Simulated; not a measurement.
YTe2 (CdCl2-type structure)

Computed with an electronic-structure code (plane waves, PAW, 420 eV cutoff): PBE, scalar-relativistic, no spin polarisation, Γ-centred 10×10×10 mesh, 0.05 eV Gaussian smearing; PAW files: the program's generated set soft_2.

```yaml
crystal:
  lattice:
    - [2.15028, 1.24147, 6.89655]
    - [-2.15028, 1.24147, 6.89655]
    - [0.00000, -2.48293, 6.89655]
  atoms:
    - { symbol: Y, position: [0.00000, 0.00000, 0.00000] }
    - { symbol: Te, position: [0.24688, 0.24688, 0.24688] }
    - { symbol: Te, position: [0.75312, 0.75312, 0.75312] }
```

The cell came from substitution into a structure type; no database entry of this phase was matched, which doesn't show that none exists.

The run above is the reference. The same cell was run again with other input settings; several of them aren't fit for production, so the rows show the settings' effect and aren't properties of the material.

```tsv
keys changed	outcome	ΔE (meV/atom)	P (GPa)	gap on the mesh (eV)	cell moment (μB)	largest force component (eV/Å)	SCF iterations	rough core-seconds	new warnings
none (reference)	converged	0.0	0.0	metal	–	0.001	–	–	–
hamiltonian.xc: "pbe" → "revpbe"	converged	–	1.0	metal	–	0.043	6	16	–
kpoints.mp_grid.grid: [10, 10, 10] → [15, 15, 15]; basis.xc_grid: 1; scf.convergence.dr2_threshold: 1e-05	converged	0.9	0.0	metal	–	0.004	6	50	force scf threshold loose; stress scf threshold loose
kpoints.mp_grid.grid: [10, 10, 10] → [15, 15, 15]; kpoints.mp_grid.shift: [0.5, 0.5, 0.5]	converged	1.0	0.0	metal	–	0.004	6	50	–
scf.occupations.method: "gaussian" → "cold"; scf.occupations.width: 0.05 → 0.005	converged	0.0	0.0	metal	–	0.002	6	18	–
basis.ecutrho_ratio: 4 → 12	converged	0.0	0.0	metal	–	0.001	6	17	–
scf.lower_state_search: "standard"	converged	0.0	0.0	metal	–	0.001	6	16	–
```

ΔE is the energy with the smearing extrapolated to zero. It is left out where the change alters the Hamiltonian or the spin treatment. The varied runs start from atomic densities (corrected by the program's trained start where that serves), with the default search for lower states unless a row changes it.

Problem. What happens with these changes: scf.occupations.method: "gaussian" → "fermi_dirac"; scf.convergence.dr2_threshold: 1e-06; hamiltonian.hubbard: {"sites": [{"species": "Y", "l": "d", "u_eff": 4.0}], "double_counting": "amf"}?

Solution. outcome converged, P (GPa) 0.1, gap on the mesh (eV) metal, largest force component (eV/Å) 0.004, SCF iterations 8, rough core-seconds 30, new warnings filled band counts differ across k points; force scf threshold loose; stress scf threshold loose.

Problem. What happens with these changes: scf.eigensolver.kind: "davidson"; hamiltonian.dispersion: "d3bjatm"?

Solution. outcome converged, P (GPa) -1.5, gap on the mesh (eV) metal, largest force component (eV/Å) 0.004, SCF iterations 6, rough core-seconds 20.

The pair part of a dispersion correction pulls inward (a three-body part mostly pushes out), and in metals and ionic crystals with large ions it often overbinds.

1 further run (cut off, refused for memory, with changed atoms or starts, or in doubt) is left out.

Of the reference: Scalar-relativistic only: spin–orbit splittings of the heavy atoms' levels are missing. The cell is a metal with an odd number of electrons, and spin polarisation wasn't tried. The structure is built of weakly bound layers, and this functional has no dispersion term, so their spacing and all that hangs on it (volume, the soft elastic constants, low modes, dielectric constants) are poorly given.

Hardware for the timed runs behind this: 2 threads of Arm Neoverse V1. The hosts were shared with other jobs. The program was a development build.
